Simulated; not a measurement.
**Question.** Each is relaxed and computed with DFT-PBE with PAW potentials. Which is the only one with a gap?
A. BAs, P6_222 (B on 3d, As on 3c)
B. B2Ir, P6/mmm (Ir on 1a, B on 2d)
C. GaAs, rock salt
D. TaSi2, P6_222 (Ta on 3d, Si on 6j)

**Answer.** A, BAs, P6_222 (B on 3d, As on 3c). BAs: gap 0.48 eV (indirect); GaAs: metal; TaSi2: metal; B2Ir: metal. Constructed cells (a structure type filled with these elements, in neither database checked): B2Ir, P6/mmm (Ir on 1a, B on 2d). Typed or built starts, not in the databases checked: BAs, P6_222 (B on 3d, As on 3c); GaAs, rock salt. Not the usual ambient phase: BAs, P6_222 (B on 3d, As on 3c); GaAs, rock salt. All cells were relaxed under the symmetry of their starts (and spin orders); stability against distortions was not tested throughout. Rows with no word on spin ran without spin polarisation. Scalar-relativistic: spin–orbit coupling is off unless named, which matters more the heavier the elements.

Potentials: the earlier of the program's two PAW sets.
